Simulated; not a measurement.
A starting guess for Ti:

```yaml
crystal:
  lattice:
    - [2.95000, 0.00000, 0.00000]
    - [-1.47500, 2.55477, 0.00000]
    - [0.00000, 0.00000, 4.68460]
  atoms:
    - { symbol: Ti, position: [0.33333, 0.66667, 0.75000] }
    - { symbol: Ti, position: [0.66667, 0.33333, 0.25000] }
```

### Question
What pressure does PBE+D3(BJ) in a plane-wave PAW code find here?

### Answer
-7.2 GPa.

### Question
Cell and atoms are relaxed under the start's symmetry. What changes?

### Answer
The volume shrinks by 6.5 % and the energy changes by -27 meV/atom; space group P6_3/mmc. Structure at the end of this first relaxation, on a 13×13×7 k-mesh:
```yaml
crystal:
  lattice:
    - [2.88493, 0.00000, 0.00000]
    - [-1.44247, 2.49842, 0.00000]
    - [0.00000, 0.00000, 4.57967]
  atoms:
    - { symbol: Ti, position: [0.33333, 0.66667, 0.75000] }
    - { symbol: Ti, position: [0.66667, 0.33333, 0.25000] }
```

The PBE+D3(BJ) relaxation kept the symmetry of its start. No spin polarisation was allowed. The pairwise dispersion correction was not fitted to metals.

Potentials: the later of the program's two PAW sets.
